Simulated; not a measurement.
**NbRh: stiffness from a series of strains**

```xyz
2
Lattice="2.8420 0.0000 0.0000 0.0000 2.8420 0.0000 0.0000 0.0000 3.8090" Properties=species:S:1:pos:R:3 pbc="T T T"
Nb    0.0000    0.0000    0.0000
Rh    1.4210    1.4210    1.9045
```

Atoms are numbered in the order listed.

Conventional cell: a = 2.842 Å, b = 2.842 Å, c = 3.809 Å, α = 90.00°, β = 90.00°, γ = 90.00°. Nb (atom 1) has 8 Rh at 2.77 Å and 4 Nb at 2.84 Å as nearest neighbours. Around Rh (atom 2) lie 8 Nb at 2.77 Å and 4 Rh at 2.84 Å.

The cell is COD entry 2310202, as deposited and not checked against the literature; nothing was relaxed.

These are results of DFT, PBEsol, all-electron LAPW, scalar-relativistic, not measurements.

Settings: a Γ-centred 14×14×11 k mesh, Fermi–Dirac smearing of 0.05 eV, basis error target 1 meV/atom, no spin polarisation.

The strain is applied along the Cartesian axes of the cell as listed (the other components stay zero). Fractional coordinates are held (clamped ions).

σ is the change of stress from the unstrained cell, whose pressure is -0.69 GPa (positive in compression); in σ tension is positive, so slopes are stress–strain coefficients at that pressure. In a metal the k mesh adds noise.

Only quantities that a quadratic follows smoothly over the whole series are listed; rougher ones are left out.

| εxx = εyy | σzz (GPa) | σxx (GPa) |
| --- | --- | --- |
| -0.0200 | -8.48 | -11.20 |
| -0.0100 | -4.06 | -5.32 |
| 0.0000 | 0.00 | 0.00 |
| 0.0200 | 6.83 | 9.34 |

Q: Fit the series and read off the stiffness at zero strain.

A: Least-squares fits y = p0 + p1 x + p2 x² to the rows give σzz (GPa): p1 = 383, p2 = -2000; σxx (GPa): p1 = 513, p2 = -2400. So C13 + C23 = 383 GPa and C11 + C12 = 513 GPa, for these axes.

Q: One run, at εxx = εyy = 0.0100, is withheld. Predict its row.

A: The fits give 3.61, 4.92; the run gave 3.62, 4.88.

Timing: 5 timed runs behind this (inputs of 2 atoms) took 36 to 84 s of wall time each (median 37 s), on one thread of Arm Neoverse V1 or Intel Xeon 6975P-C (Granite Rapids). Launch command: `dft run input.yaml --threads 1 --pin off --max-ram 3072MiB --backend cpu --events-out ev --progress --plain --runs-dir out`. The hosts were shared with other jobs. The program was a development build.
